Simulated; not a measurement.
A short materials screen. A metal film that reacts with Si consumes substrate; on a shallow junction the depth consumed per thickness of contact matters as much as the driving force.

The yardstick is NiSi. 8 nm of metal is deposited and fully reacted. All products have no gap at this level.

Computed with a plane-wave PAW program. volume per atom: r²SCAN, relaxed cell; metal volume, Si volume: r²SCAN, the element in its room-temperature structure; ΔH_f: r²SCAN, 0 K, against the elements in the same set-up, no fitted corrections.

Runs started from generated or typed cells of the structure named: NiSi. Not checked to be the ambient phase: Mo5Si3 (I4/mcm, tI32). No claim is made that these are known or stable phases: Ta2Si (I4/mcm, tI12); TiSi (Pnma, oP8). Run without spin polarisation: NiSi. Spin–orbit coupling is left out unless named. No other phase of the formula is at hand at the same level beside Mo5Si3 (I4/mcm, tI32), Ta2Si (I4/mcm, tI12). ΔH_f counts from the lowest computed solid of each element: Mo (Im-3m), Ni (Fm-3m, ferromagnetic), Si (Fd-3m), Ta (Im-3m), Ti (P6/mmm).

Working rules: Si consumed = metal thickness × y × V(Si)/V(metal); product = metal thickness × (1 + y) × V/V(metal); ratio = consumed/product; volume change = product/(metal + consumed) − 1.

| crystal | Si atoms per metal atom | V (Å³/atom) | V of the metal (Å³/atom) | V of Si (Å³/atom) | ΔH_f (eV/atom) | Si consumed (nm) | product thickness (nm) | consumed per nm of product | volume change (%) |
|---|---|---|---|---|---|---|---|---|---|
| Ta2Si (I4/mcm, tI12) | 0.500 | 16.01 | 18.05 | 20.17 | −0.611 | 4.47 | 10.64 | 0.42 | −15 |
| NiSi (Pnma), reference | 1.000 | 11.90 | 10.52 | 20.17 | −0.477 | 15.34 | 18.10 | 0.85 | −22 |
| Mo5Si3 (I4/mcm, tI32) | 0.600 | 14.22 | 15.63 | 20.17 | −0.401 | 6.19 | 11.65 | 0.53 | −18 |
| TiSi (Pnma, oP8) | 1.000 | 14.74 | 17.31 | 20.17 | −0.796 | 9.32 | 19.75 | 0.47 | 14 |

Q: In one row the value of «product thickness (nm)» was worked out wrongly and carried along the row. Which row, and what follows once it is corrected?

A: The row of TiSi (Pnma, oP8) shows 19.75. From its own inputs, product thickness: 8 × (1 + 1.000) × 14.74/17.31 = 13.62 nm. Carried on: Si consumed per nm of product: 9.32/13.62 = 0.68; volume change: 100 × (13.62/(8 + 9.32) − 1) = −21 %. The other rows agree with the rules.

With the correction: In order of Si consumed per nm of product, lowest first: Ta2Si (I4/mcm, tI12) (0.42 ± 0.013), Mo5Si3 (I4/mcm, tI32) (0.53 ± 0.017), TiSi (Pnma, oP8) (0.68 ± 0.022), NiSi (0.85 ± 0.027). The ± follows from allowances picked for this note (volume per atom 1 %, 3 % for the model), carried to first order and added in quadrature; ≈ joins neighbours closer than their two ± added in quadrature. 3 of the 3 others clearly beat the reference on this figure.

Which phase forms first is kinetic; barrier heights, resistivities and agglomeration are not treated. Phases over 50 meV/atom above the lowest one at hand were not drawn (by r²SCAN where it compared them, else by the largest value; a layered or molecular lowest phase counts only with a dispersion term); other phases could lie lower still. Rows were sampled with a lean to familiar crystals, related or not, whatever their agreement with measurement; tables with many equal figures were not kept. Limits of the draw: ΔH_f under −0.03 eV/atom; for ΔH_f, runs without a dispersion term, no Mn, and elements whose lowest cell is their usual one. As a rule kept out of such tables: 4f compounds, open-shell compounds run without a Hubbard term, cells found unstable in the tests at hand, cells close to a higher symmetry, and runs set to a pressure or over 12 % in volume from the crystal's fullest run.
